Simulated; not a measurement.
BaTiO3:
```cif
data_Ba6O18Ti6
_chemical_formula_sum 'Ba6 Ti6 O18'
_space_group_name_H-M_alt 'P63/mmc'
_space_group_IT_number 194
_space_group_name_Hall '-P 6c 2c'
_cell_length_a 5.68668
_cell_length_b 5.68668
_cell_length_c 13.87690
_cell_angle_alpha 90.000
_cell_angle_beta 90.000
_cell_angle_gamma 120.000
loop_
_atom_site_label
_atom_site_type_symbol
_atom_site_symmetry_multiplicity
_atom_site_Wyckoff_symbol
_atom_site_fract_x
_atom_site_fract_y
_atom_site_fract_z
_atom_site_occupancy
Ba1 Ba 4 f 0.33333 0.66667 0.09738 1
Ba2 Ba 2 b 0.00000 0.00000 0.25000 1
Ti1 Ti 4 f 0.66667 0.33333 0.15374 1
Ti2 Ti 2 a 0.00000 0.00000 0.00000 1
O1 O 12 k 0.33035 0.16518 0.08072 1
O2 O 6 h 0.51646 0.03293 0.25000 1
```

Relaxed at zero pressure with PBEsol (plane waves, PAW).

Question: The volume is lowered by 6 % and shape and atoms relax at that volume. What pressure results, and how do the axes share the change?

Answer: 11.0 GPa; a -2.1 %, b -2.1 %, c -1.9 %; the energy rises by 25 meV/atom.

Question: The gap sampled on the k-mesh is 1.84 eV before. And after?

Answer: 1.88 eV.

Question: Give the new structure.

Answer: 
Space group P6₃/mmc (No. 194); a = 5.5654 Å, b = 5.5654 Å, c = 13.6191 Å, α = 90.00°, β = 90.00°, γ = 120.00°

| atom | site | symmetry | x | y | z |
|---|---|---|---|---|---|
| Ba | 4f | 3m. | 0.3333 | 0.6667 | 0.0969 |
| Ba | 2b | -6m2 | 0.0000 | 0.0000 | 0.2500 |
| Ti | 4f | 3m. | 0.6667 | 0.3333 | 0.1538 |
| Ti | 2a | -3m. | 0.0000 | 0.0000 | 0.0000 |
| O | 12k | .m. | 0.3304 | 0.1652 | 0.0807 |
| O | 6h | mm2 | 0.5131 | 0.0262 | 0.2500 |

The phase is kept; no other phase was compared at this pressure.

Space group P6_3/mmc. The workflow started from a Materials Project entry (that database holds measured and hypothetical structures alike); the Crystallography Open Database files this formula in space group No. 194, but the cells were not matched. It is not the phase usual at ambient conditions (space group No. 99). The cell was relaxed with PBEsol under the symmetry of its start; whether a distortion lowers the energy is not shown. The run is not spin-polarised. Spin–orbit coupling is left out wherever it is not named.

Potentials: the later of the program's two PAW sets.
